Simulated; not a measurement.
## Data sheet: LiNbO$_{3}$ (DFT)

LiNbO$_{3}$:
```
LiNbO3
1.0
    2.59111     1.49598     4.54949
   -2.59111     1.49598     4.54949
    0.00000    -2.99196     4.54949
Li Nb O
2 2 6
Direct
  0.75000   0.75000   0.75000
  0.25000   0.25000   0.25000
  0.00000   0.00000   0.00000
  0.50000   0.50000   0.50000
  0.62962   0.87038   0.25000
  0.37038   0.12962   0.75000
  0.25000   0.62962   0.87038
  0.75000   0.37038   0.12962
  0.87038   0.25000   0.62962
  0.12962   0.75000   0.37038
```

Space group R-3c (No. 167); conventional cell a = 5.182 Å, b = 5.182 Å, c = 13.648 Å, α = 90.00°, β = 90.00°, γ = 120.00°.

Method: DFT-PBEsol with PAW potentials. Structure relaxed to zero pressure with the same functional. Other levels are named where they apply.

**Cell and energy**

| Item | Result |
|---|---|
| Volume per atom | 10.58 Å³ |
| Density | 4.64 g/cm³ |
| Formation energy from the elements (no fitted shifts) | -2.56 eV/atom |

**Electronic structure**

| Item | Result |
|---|---|
| Band gap | 2.55 eV (indirect) |
| Valence-band maximum | on the Γ–S0 line, 41 % of the way from Γ (k = 0.000, 0.151, -0.151 in fractions of the reciprocal vectors) |
| Conduction-band minimum | at F (3 equivalent valleys) |
| Smallest direct gap on the standard path | 2.65 eV |
| Electron effective mass | 0.32, 0.53, 7.0 mₑ (principal values) |
| Electron effective mass with spin–orbit coupling | 0.32, 0.53, 6.9 mₑ (principal values) |
| Hole effective mass | 1.3, 2.1, 2.1 mₑ (principal values) |
| Hole effective mass with spin–orbit coupling | 1.3, 2.1, 2.1 mₑ (principal values) |
| HSE06 gap on the PBEsol cell | 3.96 eV |
| Gap with spin–orbit coupling | 2.55 eV |

**Mechanics**

| Item | Value |
|---|---|
| Bulk modulus (Birch–Murnaghan fit) | 1510 kbar |
| Pressure derivative B′ | 5.0 |
| Elastic constants (relaxed ions, GPa) | C11 = 281, C12 = 71.0, C13 = 99.8, C14 = -30.7, C33 = 268, C44 = 101 |
| Mechanical stability | stable (all eigenvalues of C positive) |
| Hill bulk and shear moduli | 152 and 95.1 GPa |
| Young's modulus | 236 GPa |
| Poisson's ratio | 0.24 |
| Debye temperature from the elastic constants | 681 K |

**Dielectric response**

| Quantity | Value |
|---|---|
| Electronic dielectric constant ε∞ (DFPT) | 6.14 (xx = yy), 6.85 (zz) |
| Born charges (a third of the trace) | Li +1.13, Nb +8.62, O -3.25 e |

The workflow started from a Materials Project entry (that database holds measured and hypothetical structures alike); the Crystallography Open Database files this formula in space group No. 167, but the cells were not matched. It is not the phase usual at ambient conditions (space group No. 161). Symmetry was held in the PBEsol relaxation; whether a distortion lowers the energy is not shown. The run is not spin-polarised. The references are the lowest solids computed at this level, not always the standard phases (solids in place of the gases). Spin–orbit coupling is left out wherever it is not named.

Potentials: the later of the program's two PAW sets.
